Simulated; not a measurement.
RbFeSe2O8 in space group P-3m1 (No. 164; Pearson symbol hP12) under volume change, DFT-r²SCAN with PAW potentials, shape and atoms relaxed at each volume.

| V (Å³/atom) | E − E(relaxed) (meV/atom) | P (GPa) | gap on the k-mesh (eV) |
|---|---|---|---|
| 15.175 | 12.4 | 3.05 | 1.67 |
| 15.675 | 5.0 | 1.74 | 1.66 |
| 16.175 | [?] | [?] | [?] |
| 16.675 | 0.0 | 0.00 | 1.68 |
| 17.176 | 0.9 | -0.58 | 1.70 |
| 17.676 | [?] | [?] | [?] |
| 18.176 | 7.3 | -1.39 | 1.74 |

Task: What belongs in the gaps?

Result: 
- 17.676, E − E(relaxed) (meV/atom): 3.5
- 17.676, P (GPa): -1.03
- 17.676, gap on the k-mesh (eV): 1.72
- 16.175, E − E(relaxed) (meV/atom): 1.1
- 16.175, P (GPa): 0.76
- 16.175, gap on the k-mesh (eV): 1.67

Task: What does a third-order Birch–Murnaghan fit give for V₀, B₀ and B′?

Result: V₀ = 16.67 Å³/atom, B₀ = 22.5 GPa, B′ = 7.9.

The first step of the workflow began from a Materials Project structure, measured or hypothetical; the Crystallography Open Database copy checked does not list it. Whether it is the stable phase at ambient conditions was not checked. The structure before relaxation was in P321 (No. 150), and the relaxed one has the higher symmetry P-3m1; its stability against distortions is not shown here. The final state is ferromagnetic, the only order run, not a proven ground state. The cell computed holds one magnetic atom, so no antiferromagnetic order was within reach. Other orbital occupations within this spin state were not tried. No Hubbard U is applied. Spin–orbit coupling is left out wherever it is not named.

Potentials: the later of the program's two PAW sets.
